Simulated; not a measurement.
AlN:
```yaml
crystal:
  lattice:
    - [3.07831, 0.00000, 0.00000]
    - [-1.53916, 2.66589, 0.00000]
    - [0.00000, 0.00000, 9.96808]
  atoms:
    - { symbol: Al, position: [0.00000, 0.00000, 0.00145] }
    - { symbol: Al, position: [0.00000, 0.00000, 0.50145] }
    - { symbol: Al, position: [0.66667, 0.33333, 0.75036] }
    - { symbol: Al, position: [0.33333, 0.66667, 0.25036] }
    - { symbol: N, position: [0.00000, 0.00000, 0.81192] }
    - { symbol: N, position: [0.00000, 0.00000, 0.31192] }
    - { symbol: N, position: [0.66667, 0.33333, 0.56190] }
    - { symbol: N, position: [0.33333, 0.66667, 0.06190] }
```

x, y and z are the axes in which the lattice vectors are written.

Task: Give the high-frequency dielectric tensor and the Born effective charge tensors of the independent atoms from DFPT, LDA (plane waves, PAW).

Result: 
ε∞:
```
4.48  0.00  0.00
0.00  4.48  0.00
0.00  0.00  4.60
```
Z* of atom 1 (Al), rows: field, columns: displacement, in e:
```
2.52  0.00  0.00
0.00  2.52  0.00
0.00  0.00  2.72
```
Z* of atom 3 (Al), rows: field, columns: displacement, in e:
```
2.55  0.00  0.00
0.00  2.55  0.00
0.00  0.00  2.50
```
Z* of atom 5 (N), rows: field, columns: displacement, in e:
```
-2.53   0.00   0.00
 0.00  -2.53   0.00
 0.00   0.00  -2.63
```
Z* of atom 7 (N), rows: field, columns: displacement, in e:
```
-2.55   0.00   0.00
 0.00  -2.55   0.00
 0.00   0.00  -2.59
```

Space group P6_3mc. A made-up cell: these elements were put on the sites of a structure type. Its sites differ from those of the usual phase in this space group: another stacking or structure type. The cell was relaxed with LDA under the symmetry of its start; phonons on a q-mesh show no instability.

Potentials: the later of the program's two PAW sets.
